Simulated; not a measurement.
**Te₂Pb₃Se and its competing phases**

Theory: DFT PBE, scalar-relativistic, plane waves, PAW. All cells share a 420 eV cutoff and Γ-centred k meshes spaced at most about 0.3 Å⁻¹ (2π included). No spin polarisation.

The zero of energy is the elements' standard structures at the same level; no fitted shifts are applied.

These are static total energies at zero pressure. No dispersion correction is applied, so the spacing and binding between layers, chains or molecules are poorly described (Te2Pb3Se Cmcm). These runs have no spin–orbit coupling, which can matter for Pb and Te. The reference forms of Se and Te are held partly by dispersion forces, which this level lacks.

The competitors are the elements and 6 reference phases of this chemical system (from databases or known types: PbSe, Te3Se, TePb, TePb2Se, TeSe, TeSe2), relaxed at the same level; other known phases may be missing.

The candidate was reached from: Te/Se ordered on a cell of PbSe.

```xyz
12
Lattice="2.2483 -6.4907 0.0000 2.2483 6.4907 0.0000 0.0000 0.0000 13.9779" Properties=species:S:1:pos:R:3 pbc="T T T"
Te    2.2483   -4.8416    5.8824
Te    2.2483   -4.8416    1.1066
Te    2.2483    4.8416    8.0955
Te    2.2483    4.8416   12.8713
Pb    2.2483   -1.7871    5.6958
Pb    2.2483   -1.8281   10.4834
Pb    2.2483   -1.7871    1.2931
Pb    2.2483    1.8281    3.4945
Pb    2.2483    1.7871    8.2821
Pb    2.2483    1.7871   12.6848
Se    2.2483   -4.6530   10.4834
Se    2.2483    4.6530    3.4945
```

**Question.** Where does it stand against these competitors?

**Answer.** Not stable. Its formation energy is -0.404 eV/atom. The lowest competing mixture at this composition is this:

```tsv
phase	space group	source	share of atoms	ΔE_f (eV/atom)
PbSe	Fm-3m (No. 225)	Materials Project	0.3333	-0.565
TePb	Fm-3m (No. 225)	textbook type	0.6667	-0.408
```

The mixture lies at -0.460 eV/atom, and the candidate lies 56 meV/atom above it (57 meV/atom from unrounded values). The candidate matches no cell in the subsets of the Crystallography Open Database and the Materials Project at hand. It is metastable at best. Shaken at random and relaxed again it fell by 43 meV/atom, so it probably isn't a firm minimum.
